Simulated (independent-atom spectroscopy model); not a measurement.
Calculated for a thin film: kinematic factor at the mean atomic weight, Rutherford cross section in the laboratory frame with L'Ecuyer screening, area = atoms × cross section. Energy loss, isotope splitting and nuclear resonances are left out, resolution is ideal, and atoms about as light as the ion give no peak. Conditions: 2 MeV ⁷Li ions, scattering angle 170°.

**Question.** Which composition gives this spectrum?

```tsv
energy (keV)	relative intensity
92	0.21
309	5.1
1288	19.8
1633	74.4
1678	100.0
```

In this model the signal per atom, relative to the largest, is 0.00205 for the peak at 92, 0.0102 for the peak at 309, 0.198 for the peak at 1288, 0.744 for the peak at 1633, 1.00 for the peak at 1678.

A. Ba₂Tb₂Cu₂B₂O₅
B. Ba₂Tb₂CuB₂O₅
C. BaTbCuBO₅
D. Ba₂Tb₂CuB₃O₇

**Answer.** C. Assignments: 92 B, 309 O, 1288 Cu, 1633 Ba, 1678 Tb. Intensity over signal per atom gives B 0.21/0.00205 ≈ 100, O 5.1/0.0102 ≈ 500, Cu 19.8/0.198 ≈ 100, Ba 74.4/0.744 ≈ 100, Tb 100.0/1.00 ≈ 100, in the ratio 1 : 5 : 1 : 1 : 1.
